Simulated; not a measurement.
HfO2 (P4_2/nmc), relaxed with LDA (plane waves, PAW): a = 3.5371 Å, b = 3.5371 Å, c = 5.1023 Å, α = 90.00°, β = 90.00°, γ = 90.00°.

```
Item                                  Value
------------------------------------  -----
gap (eV)                               4.48
ΔH_f (eV/atom)                        -3.64
B₀ by P(V) fit (GPa)                    214
K_Hill (GPa)                            222
G_Hill (GPa)                           85.2
ε∞                                     5.21
ε0                                     56.2
highest Γ mode, no LO–TO term (cm⁻¹)    677
electron conductivity mass (mₑ)        0.82
Θ_D (K)                                 423
```

Task: The same phase is relaxed and computed with r²SCAN in the same code. What are the cell and these values now?

Result: a = b = 3.5768 Å, c = 5.2027 Å, α = β = γ = 90.00°.

- gap (eV) = 5.27
- ΔH_f (eV/atom) = -3.73
- B₀ by P(V) fit (GPa) = 191
- K_Hill (GPa) = 201
- G_Hill (GPa) = 64.2
- ε∞ = 4.73
- ε0 = 121
- highest Γ mode, no LO–TO term (cm⁻¹) = 676
- electron conductivity mass (mₑ) = 0.93
- Θ_D (K) = 371

Not the usual ambient phase: HfO2, P4_2/nmc (Hf on 2a, O on 4d). All cells were relaxed under the symmetry of their starts (and spin orders); stability against distortions was not tested throughout. Rows with no word on spin ran without spin polarisation. Scalar-relativistic: spin–orbit coupling is off unless named, which matters more the heavier the elements.

Potentials: the later of the program's two PAW sets.

The program is a plane-wave DFT code.

Formation energies count from the lowest solids of the elements computed at the same level, not from gases.
